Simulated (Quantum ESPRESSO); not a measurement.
Cs2LiYCl6, space group Fm-3m (No. 225):

```yaml
crystal:
  lattice:
    - [0.00000, 5.31383, 5.31383]
    - [5.31383, 0.00000, 5.31383]
    - [5.31383, 5.31383, 0.00000]
  atoms:
    - { symbol: Cs, position: [0.75000, 0.75000, 0.75000] }
    - { symbol: Cs, position: [0.25000, 0.25000, 0.25000] }
    - { symbol: Li, position: [0.50000, 0.50000, 0.50000] }
    - { symbol: Y, position: [0.00000, 0.00000, 0.00000] }
    - { symbol: Cl, position: [0.75032, 0.24968, 0.24968] }
    - { symbol: Cl, position: [0.24968, 0.75032, 0.75032] }
    - { symbol: Cl, position: [0.24968, 0.75032, 0.24968] }
    - { symbol: Cl, position: [0.75032, 0.24968, 0.75032] }
    - { symbol: Cl, position: [0.24968, 0.24968, 0.75032] }
    - { symbol: Cl, position: [0.75032, 0.75032, 0.24968] }
```
The geometry is a computed Materials Project entry, not a measured one. It is Cs2LiYCl6 in Fm-3m; whether this form has been observed was not checked. Stability against distortions was not tested. The run has no spin polarisation.

```
site  Wyckoff letter  site symmetry
----  --------------  -------------
Cs                 c           -43m
Li                 b           m-3m
Y                  a           m-3m
Cl                 e            4mm
```

Cores are frozen. Against all-electron runs on small test molecules, this scheme's |Vzz| missed by −3 to −9 % on Cl.

### Question
Where does symmetry force the field gradient to vanish or to be axial, and what does a PBE PAW density (pw.x of a modified build of Quantum ESPRESSO, JTH datasets) with the all-electron reconstruction of Petrilli and co-workers give?

### Answer
```tsv
site	by symmetry	Vzz (a.u.)	η_Q
Cs	vanishes (cubic site)	0	–
Li	vanishes (cubic site)	0	–
Y	vanishes (cubic site)	0	–
Cl	axial, η = 0 (an axis of order 3 or more)	0.519	0.00
```
